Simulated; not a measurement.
Rb2NiO2:
```xyz
5
Lattice="-2.0767 2.0767 6.5446 2.0767 -2.0767 6.5446 2.0767 2.0767 -6.5446" Properties=species:S:1:pos:R:3 pbc="T T T"
Rb     0.0000     0.0000     4.5516
Rb     0.0000     0.0000     8.5375
Ni     0.0000     0.0000     0.0000
O      0.0000     0.0000    11.4049
O      0.0000     0.0000     1.6842
```
The run is spin-polarised, in the one order tried: ferromagnetic.

Relaxed with r²SCAN.

**Question.** Give charges and volumes of the independent atoms from Bader basins, plane-wave PAW r²SCAN.

**Answer.** 

| atom | Bader charge (e) | Bader volume (Å³) |
|---|---|---|
| Rb1 | +0.83 | 27.0 |
| Ni3 | +0.69 | 21.9 |
| O4 | -1.18 | 18.4 |

Space group I4/mmm. The workflow started from a Materials Project entry (that database holds measured and hypothetical structures alike); the Crystallography Open Database files this formula in space group No. 139, but the cells were not matched. Its standing as an ambient phase is unchecked. The cell was relaxed with r²SCAN under the symmetry of its start; whether a distortion lowers the energy is not shown. Spin order of the final state: ferromagnetic, the only order run, not a proven ground state. The cell computed holds one magnetic atom, so no antiferromagnetic order was within reach. Other orbital occupations within this spin state were not tried. No Hubbard U is applied.

Potentials: the later of the program's two PAW sets.
